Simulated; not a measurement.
**Pt$_{3}$Pb: stiffness from a series of strains**

```yaml
crystal:
  lattice:
    - [4.05800, 0.00000, 0.00000]
    - [0.00000, 4.05800, 0.00000]
    - [0.00000, 0.00000, 4.05800]
  atoms:
    - { symbol: Pt, position: [0.00000, 0.50000, 0.50000] }
    - { symbol: Pt, position: [0.50000, 0.00000, 0.50000] }
    - { symbol: Pt, position: [0.50000, 0.50000, 0.00000] }
    - { symbol: Pb, position: [0.00000, 0.00000, 0.00000] }
```

Atom numbers follow the list: Pt1, Pt2, Pt3, Pb4.

The cell comes from COD entry 1523554, which wasn't checked; take it as a given geometry.

No spin–orbit coupling, which matters for the heavy atoms here.

Level of theory: DFT, LDA, all-electron LAPW, scalar-relativistic.

Sampling and basis: a Γ-centred 9×9×9 k mesh, Fermi–Dirac smearing of 0.03 eV, basis error target 1 meV/atom, no spin polarisation.

The strain is applied along the Cartesian axes of the cell as listed (the other components stay zero). Fractional coordinates are held (clamped ions).

σ is the change of stress from the unstrained cell, whose pressure is -2.86 GPa (positive in compression); in σ tension is positive, so slopes are stress–strain coefficients at that pressure. In a metal the k mesh adds noise.

Only quantities that a quadratic follows smoothly over the whole series are listed; rougher ones are left out.

| εzz | σzz (GPa) | σxx (GPa) |
| --- | --- | --- |
| -0.0200 | -5.55 | -3.83 |
| -0.0100 | -2.70 | -1.83 |
| 0.0000 | 0.00 | 0.00 |
| 0.0200 | 4.92 | 3.21 |

(1) Fit the series and read off the stiffness at zero strain.

(2) One run, at εzz = 0.0100, is withheld. Predict its row.

Answers

(1) Least-squares fits y = p0 + p1 x + p2 x² to the rows give σzz (GPa): p1 = 262, p2 = -780; σxx (GPa): p1 = 176, p2 = -780. So C11 = 262 GPa and C12 = 176 GPa, which gives B = (C11 + 2 C12)/3 = 205 GPa.

(2) The fits give 2.54, 1.68; the run gave 2.56, 1.67.

Cost: 5 timed runs behind this (inputs of 4 atoms) took 3.6 to 4.7 min of wall time each (median 4.5 min), on one thread of Arm Neoverse V1. Launch command: `dft run input.yaml --threads 1 --pin off --max-ram 4096MiB --backend cpu --events-out ev --progress --plain --runs-dir out`. The hosts were shared, and the program was a development build.
